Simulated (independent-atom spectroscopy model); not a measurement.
k-ratios are calculated against notional pure-element standards by Monte Carlo with 8000 tracks; absorption is included, secondary fluorescence is not, and H to Be give no line.

**Question.** At 15 keV and take-off angle 40° a compound of density 3.171 g/cm³ gives the k-ratios Sr Lα 0.506, Al Kα 0.342. It holds only these elements. What is its simplest formula?

**Answer.** The composition follows by iterating the matrix correction: Sr₅Al₉, with mass fractions Sr 64.3 %, Al 35.7 %. The matrix corrections, mass fraction over k-ratio, are Sr 1.27, Al 1.04; the escaping fractions of the generated X-rays are Sr 0.67, Al 0.76.

Run: 0.83 s of CPU time on 1 thread of Intel(R) Xeon(R) Processor @ 2.60GHz (shared host), peak memory 0.87 GiB. The time includes the standards where they had not yet been cached.
